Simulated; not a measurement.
NiGe (CsCl type), relaxed with PBEsol (plane waves, PAW): a = b = c = 2.929 Å, α = β = γ = 90.00°.

| Property | Value |
|---|---|
| ΔH_f (eV/atom) | -0.12 |
| B₀ by P(V) fit (GPa) | 154 |
| K_Hill (GPa) | 155 |
| G_Hill (GPa) | 17.6 |
| Θ_D (K) | 207 |

Task: The same phase is relaxed and computed with r²SCAN in the same code. What are the cell and these values now?

Result: a = b = c = 2.936 Å, α = β = γ = 90.00°.

- ΔH_f (eV/atom): 0.04
- B₀ by P(V) fit (GPa): 151
- K_Hill (GPa): 151
- G_Hill (GPa): 11.3
- Θ_D (K): 167

Constructed cells (a structure type filled with these elements, in neither database checked): NiGe, CsCl type. Began spin-polarised and lost the moments: NiGe, CsCl type with PBEsol; NiGe, CsCl type with r²SCAN. All cells were relaxed under the symmetry of their starts (and spin orders); stability against distortions was not tested throughout. Scalar-relativistic: spin–orbit coupling is off unless named, which matters more the heavier the elements.

Potentials: the earlier of the program's two PAW sets. The files were generated under PBE; for other functionals the program regenerates the frozen cores, and for LDA and PBEsol the local potential too.

The program is a plane-wave DFT code.

Formation energies count from the lowest solids of the elements computed at the same level, not from gases.
